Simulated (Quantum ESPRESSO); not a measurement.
```
Rb2O
1.0
    2.30589     1.33131     3.78353
   -2.30589     1.33131     3.78353
    0.00000    -2.66262     3.78353
O Rb
1 2
Direct
  0.00000   0.00000   0.00000
  0.24989   0.24989   0.24989
  0.75011   0.75011   0.75011
```

Cell and atoms were relaxed with LDA from Materials Project entry mp-753746, within its symmetry.

What does norm-conserving LDA (Quantum ESPRESSO, 84 Ry, scalar-relativistic) give for the electronic structure near the Fermi level?

The LDA gap is indirect, 1.59 eV, from F to Γ; the smallest direct gap is 2.44 eV. 

The structure is a Materials Project entry; no match was found in the copy of COD used, and its stability was not checked.
